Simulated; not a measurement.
An input:

Input:
```yaml
crystal:
  lattice:
    - [0.0, 2.8110109662, 2.8110109662]
    - [2.8110109662, 0.0, 2.8110109662]
    - [2.8110109662, 2.8110109662, 0.0]
  atoms:
    - { symbol: Ge, position: [0.0, 0.0, 0.0] }
    - { symbol: Ge, position: [0.25, 0.25, 0.25] }
kpoints:
  mp_grid: { grid: [13, 13, 13] }
basis: { xc_grid: 2 }
hamiltonian:
  xc: lda
  pseudopotentials: { paw: { folder: ./paw }, kind: paw }
scf:
  occupations: { method: gaussian, width: 0.05 }
relax:
  f_tol: 0.01
  max_steps: 60
  cell: { stress_tol: 0.008 }
output: { eigenvalues: true }
```

Question: How many symmetry operations and irreducible k-points will the run report?

Answer: 48 operations, 84 of 2197 k-points.

Question: With a cutoff of 420 eV, how many plane waves at Γ?

Answer: 893.

It took about 9 core-seconds (a rough figure) on shared server cores.

Space group Fd-3m (diamond). The cell was relaxed with LDA under the symmetry of its start.

Potentials: the earlier of the program's two PAW sets. The files were generated under PBE; for other functionals the program regenerates the frozen cores, and for LDA and PBEsol the local potential too.

The program is a plane-wave DFT code.
